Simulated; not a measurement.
## FeP, a known structure type with other elements, at an estimated volume

```yaml
crystal:
  lattice:
    - [0.00000, 2.48316, 2.48316]
    - [2.48316, 0.00000, 2.48316]
    - [2.48316, 2.48316, 0.00000]
  atoms:
    - { symbol: Fe, position: [0.00000, 0.00000, 0.00000] }
    - { symbol: P, position: [0.50000, 0.50000, 0.50000] }
```

Level: r2SCAN, collinear spin; 500 eV; 8×8×8 Γ-centred mesh; fermi-dirac occupations (width 0.0759 eV); the program, fixed geometry.

Magnetic state (reached from a saved solution, and it need not be the lowest): Fe1 up.

- Moments: Fe1 +3.23 μB of spin moment in Bader basins; net size 3.24 μB a cell.
- Electronic structure: It is a metal, with about 2.2 states/eV a cell as the mean within 0.25 eV of the Fermi level, mostly Fe d (72 %) and P p (20 %).
- Stress: The pressure is -8.1 GPa (compression positive), so with the atoms held at these fractions the cell would first shrink.
- Charges: Bader charges in e: Fe +0.86, P -0.86. In the mean Fe gives up most and P takes most.
- Forces: The forces vanish by the symmetry of the sites.
- Formation energy: 0.13 eV an atom against the elements' usual phases (free molecules for gases, crystals otherwise, with no correction for O₂ or N₂), so at this geometry it isn't bound against them. Relaxing would lower it.

Origin: a known structure type with other elements, at an estimated volume, so it need not be a known compound.

Timing: the run behind this (2 atoms in its input) took 31 s of wall time on one thread (processor not recorded). The program was a development build.
